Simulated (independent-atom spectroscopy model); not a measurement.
**X-ray reflectivity of Ag / MoS₂ / AlN / MgO**

Simulated: specular X-ray reflectivity by Parratt recursion with Névot-Croce roughness and Henke factors; no beam divergence or background; θ is the grazing angle of incidence, not 2θ. Photon energy 6930.3 eV; layers from the top.

| layer | density (g/cm³) | thickness (nm) | roughness of its top (nm) |
| --- | --- | --- | --- |
| Ag | 10.3 | 3.48 | 0.51 |
| MoS₂ | 5.02 | 2.61 | 0.35 |
| AlN | 3.23 | 55.2 | 0.87 |
| MgO | 3.58 | substrate | 0.32 |

```csv
θ (°),log₁₀ R
0.07,-0.02
0.09,-0.02
0.11,-0.03
0.13,-0.03
0.15,-0.04
0.17,-0.04
0.19,-0.05
0.21,-0.05
0.23,-0.06
0.25,-0.07
0.27,-0.08
0.29,-0.10
0.31,-0.20
0.33,-0.29
0.35,-0.30
0.37,-0.39
0.39,-0.39
0.41,-0.48
0.43,-0.53
0.45,-0.55
0.47,-0.63
0.49,-0.69
0.51,-0.71
0.53,-0.78
0.55,-0.86
0.57,-0.89
0.59,-0.94
0.61,-1.02
0.63,-1.08
0.65,-1.11
0.67,-1.17
0.69,-1.26
0.71,-1.31
0.73,-1.34
0.75,-1.41
0.77,-1.50
0.79,-1.55
0.81,-1.58
0.83,-1.65
0.85,-1.73
```

The reflectivity stays below one half from 0.37° on. Away from its ends the grid shows no minima deeper than 0.02 in log₁₀ R, and log₁₀ R is -1.7 at 0.85°.
